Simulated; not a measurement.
Given:

In2O3:
```
In2O3
1.0
    2.75621     1.59130     4.84552
   -2.75621     1.59130     4.84552
    0.00000    -3.18259     4.84552
In O
4 6
Cartesian
  0.00000   0.00000   2.07212
  0.00000   0.00000  12.46444
  0.00000   0.00000   5.19616
  0.00000   0.00000   9.34040
  0.81544  -1.77021   8.47966
 -0.81544   1.77021   6.05690
  1.12533   1.59130   8.47966
 -1.12533  -1.59130   6.05690
 -1.94077   0.17892   8.47966
  1.94077  -0.17892   6.05690
```

This is the PBEsol-relaxed structure.

Question: All from the unnamed program at the PBEsol level (PAW), unless another level is named. Estimate the Born charges (a third of the trace).

Answer: In +3.36, O -2.24 e.

Question: What about the electronic dielectric constant ε∞ (DFPT)?

Answer: 5.24 (xx = yy), 4.98 (zz).

Space group R-3c (corundum). The first step of the workflow began from a Materials Project structure, measured or hypothetical; the Crystallography Open Database files this formula in space group No. 167, but the cells were not matched. It is not the phase usual at ambient conditions (space group No. 206). Symmetry was held in the PBEsol relaxation; whether a distortion lowers the energy is not shown. Scalar-relativistic: spin–orbit coupling is off unless named, which matters more the heavier the elements.

Potentials: the later of the program's two PAW sets.
